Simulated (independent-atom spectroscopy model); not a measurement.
## Ion backscattering of SrSiNi

Material: SrSiNi, density 4.428 g/cm³ (from a DFT-relaxed cell). Calculated for a thin film: kinematic factor at the mean atomic weight, Rutherford cross section in the laboratory frame with L'Ecuyer screening, area = atoms × cross section. Energy loss, isotope splitting and nuclear resonances are left out, resolution is ideal, and atoms about as light as the ion give no peak.

Conditions: 3 MeV ⁷Li ions, scattering angle 165°.

```
energy (keV)  assignment  relative intensity  kinematic factor  cross section (b/sr)
        1099          Si                12.2            0.3665                 0.232
        1871          Ni                53.6            0.6236                  1.02
        2188          Sr               100.0            0.7294                  1.90
```

Q: How do the shares of the listed intensity compare with the atomic fractions?

A: Sr: 60.3 % of the intensity, 33.3 % of the atoms; Ni: 32.3 % of the intensity, 33.3 % of the atoms; Si: 7.4 % of the intensity, 33.3 % of the atoms. The Rutherford cross section grows roughly as Z².
